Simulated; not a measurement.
Zr2Si:
```yaml
crystal:
  lattice:
    - [-3.31558, 3.31558, 2.64783]
    - [3.31558, -3.31558, 2.64783]
    - [3.31558, 3.31558, -2.64783]
  atoms:
    - { symbol: Zr, position: [0.65757, 0.15757, 0.81515] }
    - { symbol: Zr, position: [0.34243, 0.84243, 0.18485] }
    - { symbol: Zr, position: [0.15757, 0.34243, 0.50000] }
    - { symbol: Zr, position: [0.84243, 0.65757, 0.50000] }
    - { symbol: Si, position: [0.25000, 0.25000, 0.00000] }
    - { symbol: Si, position: [0.75000, 0.75000, 0.00000] }
```

This is the r²SCAN-relaxed structure.

Task: All from r²SCAN (plane waves, PAW), unless another level is named. Estimate the electronic character.

Result: metallic (no gap).

Task: Predict the density of states at the Fermi level.

Result: 0.45 states/eV per atom (mean over ±0.08 eV).

Task: And the formation energy from the elements (no fitted shifts)?

Result: -0.83 eV/atom.

Space group I4/mcm. The first step of the workflow began from a Materials Project structure, measured or hypothetical; the Crystallography Open Database files this formula in space group No. 140, but the cells were not matched. Its standing as an ambient phase is unchecked. Symmetry was held in the r²SCAN relaxation; its stability against distortions is not shown here. No spin polarisation was allowed. The references are the lowest solids computed at this level, not always the standard phases. Scalar-relativistic: spin–orbit coupling is off unless named, which matters more the heavier the elements.

Potentials: the earlier of the program's two PAW sets.
